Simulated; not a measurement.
In DFT-PBEsol with PAW potentials, SrFeO3 in the cubic perovskite structure (Pm-3m) relaxes to a = 3.783 Å. Sr has 12 nearest neighbours from 2.68 Å (cuboctahedral); Fe has 6 nearest neighbours from 1.89 Å (octahedral). Against the elements it lies at -199 kJ/mol of atoms, with no fitted shifts.

Electronic character: metallic (no gap). The magnetic state found is ferromagnetic. The net moment is 0.67 μB per atom.

The relaxed-ion elastic constants in GPa are C11 = 289, C12 = 109, C44 = 113. The elastic constants imply a Debye temperature near 627 K.

The workflow started from a Materials Project entry (that database holds measured and hypothetical structures alike); the Crystallography Open Database copy checked does not list it. Its standing as an ambient phase is unchecked. Symmetry was held in the PBEsol relaxation; its stability against distortions is not shown here. Magnetic state: ferromagnetic, chosen from 4 collinear starts compared on coarse meshes (ties went to the first, and starts can fall back to one state), not a proven ground state. No Hubbard U is applied. The compound may be a true metal, but semilocal functionals without U, or a wrong spin order, can also close a gap. As this level gives no gap, shear constants depend on the k-mesh and smearing (Fermi–Dirac, 0.1 eV here). The references are the lowest solids computed at this level, not always the standard phases (solids in place of the gases). Spin–orbit coupling is left out wherever it is not named.

Potentials: the later of the program's two PAW sets.
